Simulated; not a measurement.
# Ru at a changed volume — 101Ru nuclear quadrupole resonance

Cell: a COD entry, relaxed with PBE at fixed cell and then changed (volume scaled by 1.06, ions relaxed).

```yaml
crystal:
  lattice:
    - [2.75887, 0.00000, 0.00000]
    - [-1.37943, 2.38925, 0.00000]
    - [0.00000, 0.00000, 4.36588]
  atoms:
    - { symbol: Ru, position: [0.33333, 0.66667, 0.25000] }
    - { symbol: Ru, position: [0.66667, 0.33333, 0.75000] }
```

Atoms are numbered from 1 in the order listed; like atoms form one site, named after its first atom.

Level of theory: DFT, PBE, plane waves and PAW, scalar-relativistic, 420 eV cutoff, Γ-centred 20×20×11 k-points, Fermi–Dirac smearing 0.05 eV.

101Ru: I = 5/2, Q = 457.0 mb (year-2017 value). Static lattice, zero field.

(1) The simulated lines lie at 1.74, 3.49 MHz. What are |C_Q|, η and |V_zz| at Ru?

Answers

(1) For I = 5/2 and η = 0 the lines are 3|C_Q|/20 and twice that; η pulls their ratio below 2. Here |C_Q| = 11.6 MHz, η = 0.00 and |V_zz| = 1.05 × 10²¹ V/m². The calculation gives V_zz negative; the lines don't show the sign. The site has 12 Ru at 2.70–2.76 Å.

An axis of threefold or higher order runs through Ru, so V_zz lies along it and η is zero.

With no gap above 0.1 eV, as in a metal, the gradients can converge slowly in k. Without spin–orbit coupling (the program notes it for Ru) the gradients can shift by some per cent, and by up to a factor of two, as the program warns. With these PAW files V_zz is typically within 2 to 3 % of all-electron values, but misses above 10 % occur on Ru. At this changed cell the PBE pressure is -12 GPa.

The relaxation (1 step) took 4.9 s of wall time (4.9 s of CPU time) and 0.52 GiB at its peak, on 1 thread of Intel Xeon 6975P-C (Granite Rapids) (x86_64; 16 cores open to the job, memory cap 3.0 GiB, no GPU), a shared host with a load of 0.1 a core.
